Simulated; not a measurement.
**BaTe and its competing phases**

All numbers below come from DFT PBE, scalar-relativistic, plane waves, PAW. All cells share a 420 eV cutoff and Γ-centred k meshes spaced at most about 0.3 Å⁻¹ (2π included). No spin polarisation.

Energies over the elements count from the elements' standard structures at the same level, with no fitted energy shifts.

These are static total energies at zero pressure. Spin–orbit coupling, which can matter for Te, is left out. The reference form of Te is held partly by dispersion forces, which this level lacks.

The competitors are the elements and 3 reference phases of this chemical system (from databases or known types: BaTe, BaTe2, BaTe3), relaxed at the same level; other known phases may be missing.

The candidate was reached from: 6-connected net, two elements alternating.

```cif
data_structure
_symmetry_space_group_name_H-M 'P 1'
_symmetry_Int_Tables_number 1
_cell_length_a 4.9416
_cell_length_b 4.9416
_cell_length_c 16.8018
_cell_angle_alpha 90.000
_cell_angle_beta 90.000
_cell_angle_gamma 120.000
_cell_volume 355.32
loop_
_atom_site_label
_atom_site_type_symbol
_atom_site_fract_x
_atom_site_fract_y
_atom_site_fract_z
_atom_site_occupancy
Ba1 Ba 0.66667 0.33333 0.87714 1
Ba2 Ba 0.33333 0.66667 0.12286 1
Ba3 Ba 0.33333 0.66667 0.37714 1
Ba4 Ba 0.66667 0.33333 0.62286 1
Te1 Te 0.00000 0.00000 0.00000 1
Te2 Te 0.00000 0.00000 0.50000 1
Te3 Te 0.66667 0.33333 0.25000 1
Te4 Te 0.33333 0.66667 0.75000 1
```

Task: Where does it stand against these competitors?

Result: Not the lowest form: another structure of the same formula lies lower. Its formation energy is -1.782 eV/atom. The lowest competing phase at this composition is this:

```csv
phase,space group,source,share of atoms,ΔE_f (eV/atom)
BaTe,Fm-3m (No. 225),COD,1.0000,-1.820
```

The candidate lies 38 meV/atom above this phase. The candidate matches no cell in the subsets of the Crystallography Open Database and the Materials Project at hand. Such a margin is small enough for a metastable phase. Checks: no imaginary mode on a 2×2×1 q mesh.
